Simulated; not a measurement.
Zr₃Ge₂PbO₉: course of a relaxation

Theory: DFT PBE, scalar-relativistic, plane waves, PAW. (420 eV cutoff, 6×6×4 k-mesh, Gaussian smearing of 0.02 eV, no spin polarisation)

What was changed: 2 of 3 Pb sites taken by Ge, cell and atoms relaxed.

Spin–orbit coupling is left out, which can shift energies with elements as heavy as these.

Command:

```bash
dft run input.yaml --threads 2 --pin off --max-ram 5120MiB --backend cpu --events-out ev --progress --plain --runs-dir out
```

Input:

```yaml
crystal:
  lattice:
    - [4.0817996781, -2.9324870542, -3.0685115184]
    - [4.0817996781, -2.9324870542, 3.0685115184]
    - [-4.0817996781, -5.8649741084, 0.0]
  atoms:
    - { symbol: Zr, position: [0.9944317928, 0.0055682072, 0.5] }
    - { symbol: Zr, position: [0.6610984595, 0.6722348738, 0.8333333333] }
    - { symbol: Zr, position: [0.3277651262, 0.3389015405, 0.1666666667] }
    - { symbol: Pb, position: [0.4190423261, 0.2476243406, 0.6666666667] }
    - { symbol: Ge, position: [0.0857089927, 0.9142910073, 1.0] }
    - { symbol: Ge, position: [0.7523756594, 0.5809576739, 0.3333333333] }
    - { symbol: O, position: [0.2852883199, 0.8938805582, 0.6791688781] }
    - { symbol: O, position: [0.9519549866, 0.5605472249, 0.0125022115] }
    - { symbol: O, position: [0.6186216533, 0.2272138916, 0.3458355448] }
    - { symbol: O, position: [0.1061194418, 0.7147116801, 0.3208311219] }
    - { symbol: O, position: [0.7727861084, 0.3813783467, 0.6541644552] }
    - { symbol: O, position: [0.4394527751, 0.0480450134, 0.9874977885] }
    - { symbol: O, position: [0.0881191195, 0.2452142139, 0.3333333333] }
    - { symbol: O, position: [0.7547857861, 0.9118808805, 0.6666666667] }
    - { symbol: O, position: [0.4214524528, 0.5785475472, 1.0] }
basis:
  ecutwfc: 420
kpoints:
  mp_grid: { grid: [6, 6, 4] }
hamiltonian:
  xc: pbe
scf:
  occupations: { method: gaussian, width: 0.02 }
output:
  forces: true
  stress: true
  eigenvalues: true
relax:
  adjacent_minimum: "off"
  f_tol: 0.015
  max_steps: 60
  cell: { stress_tol: 0.15 }
```

F is the free energy. Steps run on the plane waves of an earlier cell, but the last one, and at times one on the way, on a freshly chosen basis, so a repeated geometry can differ a little in energy.

Steps:

```csv
step,F − F(1) (eV),largest force component (eV/Å),V (Å³/atom),P (GPa)
1,0.0000,3.642,14.692,0.79
2,-0.5598,0.795,14.759,-0.81
3,-0.7263,0.404,14.724,-0.07
4,-0.8154,0.547,14.679,0.36
5,-1.0027,1.328,14.635,1.42
6,-1.1010,1.662,14.690,2.54
7,-1.5297,1.021,14.719,1.39
8,-1.6674,0.455,14.883,0.24
9,-1.6719,0.378,14.788,0.68
10,-1.6975,0.177,14.929,-0.05
11,-1.7075,0.031,14.894,-0.02
12,-1.7080,0.024,14.886,0.10
13,-1.7080,0.022,14.898,-0.02
14,-1.7081,0.010,14.897,-0.01
15,-1.7188,0.010,14.897,0.07
```

Relaxed structure:

```
CELL_PARAMETERS angstrom
4.12280 -2.93191 -3.09125
4.12280 -2.93191 3.09125
-4.10887 -5.84442 0.00000
ATOMIC_POSITIONS crystal
Zr 0.98593 0.98718 0.48708
Zr 0.67949 0.68074 0.84625
Zr 0.30563 0.36104 0.16667
Pb 0.36646 0.30020 0.66667
Ge 0.14235 0.93979 0.96049
Ge 0.72688 0.52432 0.37284
O 0.24354 0.92287 0.69889
O 0.98868 0.50608 0.98871
O 0.63968 0.23711 0.33005
O 0.16059 0.67799 0.34462
O 0.74379 0.42313 0.63444
O 0.42955 0.02699 0.00328
O 0.09433 0.24642 0.35352
O 0.75186 0.91480 0.66667
O 0.42024 0.57233 0.97981
```

Symmetry: C2, No. 5, monoclinic system. Conventional cell: a = 10.118 Å, b = 6.182 Å, c = 7.144 Å, α = 90.00°, β = 90.31°, γ = 90.00°. Zr (site symmetry 1) has 5 O at 1.93 to 2.21 Å as nearest neighbours. Zr (site symmetry 2) is surrounded by 6 O at 2.10 to 2.14 Å. Around Pb (site symmetry 2) lie 3 O at 2.38 to 2.66 Å. Ge (site symmetry 1) has 3 O at 1.95 to 2.05 Å as nearest neighbours. O (site symmetry 1) has 1 Ge at 1.95 Å and 1 Zr at 2.06 Å as nearest neighbours. Around O (site symmetry 1) lie 2 Zr at 1.93 to 2.10 Å. O (site symmetry 1) has 1 Ge at 2.02 Å and 2 Zr at 2.12 to 2.21 Å as nearest neighbours. O (site symmetry 1) is surrounded by 1 Ge at 2.05 Å and 2 Zr at 2.14 Å.

The run converged. Time: 14 min on 2 threads of Arm Neoverse V2, with other jobs on the host, peak memory 1.1 GiB.